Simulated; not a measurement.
## LaNbHO2: computed property card

LaNbHO$_{2}$:
```cif
data_HLaNbO2
_chemical_formula_sum 'La1 Nb1 O2 H1'
_space_group_name_H-M_alt 'P 1'
_space_group_IT_number 1
_cell_length_a 4.09399
_cell_length_b 4.09399
_cell_length_c 3.65501
_cell_angle_alpha 90.000
_cell_angle_beta 90.000
_cell_angle_gamma 90.000
loop_
_space_group_symop_operation_xyz
  'x, y, z'
loop_
_atom_site_label
_atom_site_type_symbol
_atom_site_fract_x
_atom_site_fract_y
_atom_site_fract_z
_atom_site_occupancy
La1 La 0.50000 0.50000 0.50000 1
Nb1 Nb 0.00000 0.00000 0.00000 1
O1 O 0.50000 0.00000 0.00000 1
O2 O 0.00000 0.50000 0.00000 1
H1 H 0.00000 0.00000 0.50000 1
```

Space group P4/mmm (No. 123); conventional cell a = b = 4.094 Å, c = 3.655 Å, α = β = γ = 90.00°.

Method: PBEsol (plane waves, PAW). Structure relaxed to zero pressure with the same functional. Other levels are named where they apply.

Cell and energy:

```
Item                                                           Value
-----------------------------------------------------  -------------
Volume per atom                                             12.25 Å³
Density                                                   7.18 g/cm³
Formation energy from the elements (no fitted shifts)  -1.94 eV/atom
```

Electronic structure:

```
Item                                                                        Result
------------------------------------  --------------------------------------------
Electronic character                                             metallic (no gap)
Density of states at the Fermi level  0.53 states/eV per atom (mean over ±0.08 eV)
Gap with spin–orbit coupling                                       none (metallic)
```

Magnetism:

```
Property                                          Result
--------------  ----------------------------------------
Magnetic order  non-magnetic (starting moments vanished)
```

Mechanics:

```
Item                                  Value
----------------------------------  -------
Bulk modulus (Birch–Murnaghan fit)  162 GPa
Pressure derivative B′                  4.5
```

Phonons:

```
Item                                                      Value
-----------------------------  --------------------------------
Highest zone-centre frequency                        1997 cm^-1
Zone-centre stability          unstable, softest mode 492i cm⁻¹
```

The start of the workflow was typed in or built on a structure type; neither database checked (COD, Materials Project) lists it. Whether it is the stable phase at ambient conditions was not checked. The PBEsol relaxation kept the symmetry of its start. The workflow began spin-polarised and lost its moments. As this level gives no gap, phonon frequencies hold no LO–TO term and depend on the k-mesh and smearing (Fermi–Dirac, 0.1 eV here). The references are the lowest solids computed at this level, not always the standard phases (solids in place of the gases). Spin–orbit coupling is left out wherever it is not named.

Potentials: the earlier of the program's two PAW sets. The files were generated under PBE; for other functionals the program regenerates the frozen cores, and for LDA and PBEsol the local potential too.
